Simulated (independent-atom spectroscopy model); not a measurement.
# ThAl₄C₄: electron-excited X-ray lines

Material: ThAl₄C₄, density 5.732 g/cm³ (from a DFT-relaxed cell). Calculated thin-foil intensities (RBEB ionisation, xraylib yields and rates) for an ideal detector. Only a fixed set of main lines is modelled (Kα, Kβ; from Sc Lℓ, Lη, Lα, Lβ1-4,6,15, Lγ1-3; from Gd Mα and Mβ, which are rough), and Siegbahn partners within 80 eV are merged at their weighted mean. Lines under 0.5 % are left out.

Conditions: 80 keV beam, spectrum up to 20 keV.

| energy (keV) | assignment | relative intensity |
| --- | --- | --- |
| 0.277 | C Kα1,2 | 50.4 |
| 1.487 | Al Kα1,2 | 100.0 |
| 1.554 | Al Kβ1,3 | 1.3 |
| 2.996 | Th Mα1,2 | 52.2 |
| 3.147 | Th Mβ | 30.4 |
| 11.118 | Th Lℓ | 1.1 |
| 12.809 | Th Lα2 | 1.9 |
| 12.968 | Th Lα1 | 17.0 |
| 15.619 | Th Lβ2,15 | 3.9 |
| 15.641 | Th Lβ4 | 0.77 |
| 16.202 | Th Lβ1 | 5.7 |
| 16.426 | Th Lβ3 | 0.71 |
| 18.980 | Th Lγ1 | 1.3 |

Problem. How do the shares of the listed intensity compare with the atomic fractions?

Solution. Th: 43.1 % of the intensity, 11.1 % of the atoms; Al: 38.0 % of the intensity, 44.4 % of the atoms; C: 18.9 % of the intensity, 44.4 % of the atoms. Ionisation cross sections and fluorescence yields differ from line to line.
